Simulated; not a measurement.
Starting cell, TiPbO$_{3}$ (tetragonal-perovskite type, space group P4mm):

```xyz
10
Lattice="7.6768 0.0000 0.0000 3.8384 3.8384 0.0000 0.0000 0.0000 4.7844" Properties=species:S:1:pos:R:3 pbc="T T T"
Ti     1.9192     1.9192     2.3021
Ti     5.7576     1.9192     2.3021
Pb     0.0000     0.0000     0.1923
Pb     3.8384     0.0000     0.1923
O      1.9192     1.9192     4.0420
O      5.7576     1.9192     4.0420
O      1.9192     0.0000     1.7697
O      5.7576     0.0000     1.7697
O      7.6768     1.9192     1.7697
O      3.8384     1.9192     1.7697
```

The atoms are displaced by Q × the pattern below (from a DFPT mode at M = (0.5, 0.5, 0.0), largest move 1; Q in Å), at fixed cell. (q is in reciprocal vectors of the primitive cell; the cell shown is doubled to hold the pattern.)

```json
[
 {"atom": "Ti1", "x": "0.000", "y": "0.000", "z": "-0.955"},
 {"atom": "Ti2", "x": "0.000", "y": "0.000", "z": "0.955"},
 {"atom": "O5", "x": "0.000", "y": "0.000", "z": "-1.000"},
 {"atom": "O6", "x": "0.000", "y": "0.000", "z": "1.000"},
 {"atom": "O7", "x": "0.000", "y": "-0.209", "z": "0.000"},
 {"atom": "O8", "x": "0.000", "y": "0.209", "z": "0.000"},
 {"atom": "O9", "x": "-0.209", "y": "0.000", "z": "0.000"},
 {"atom": "O10", "x": "0.209", "y": "0.000", "z": "0.000"}
]
```

Atoms not listed stay in place.

Level of theory: PBE (plane waves to 420 eV, PAW, scalar-relativistic). k mesh 9×9×7 (Γ-centred), Fermi-Dirac smearing 0.05 eV. E stands for the smeared free energy. Spin-orbit coupling is left out, though Pb is heavy. The PAW data are the program's earlier set. TiPbO3 is run without spin polarisation. TiPbO3 was relaxed with its symmetry unable to fall. The zero of ΔE is the undisplaced structure.

```tsv
Q (Å)	ΔE (eV/cell)
-0.100	0.1420
-0.067	0.0631
-0.033	0.0158
0.000	0.0000
0.033	0.0158
0.067	0.0631
0.100	0.1420
```

Question: Which DFPT wavenumber at M = (0.5, 0.5, 0.0) belongs to this mode?
(A) 363 cm⁻¹
(B) 126 cm⁻¹
(C) 252 cm⁻¹
(D) 753 cm⁻¹

Answer: C, 252 cm⁻¹. The curvature of the scan gives 252 cm⁻¹

(A displaced cell: forces are minus the slopes of the energy, force constants its curvatures, and phonons follow from these.)
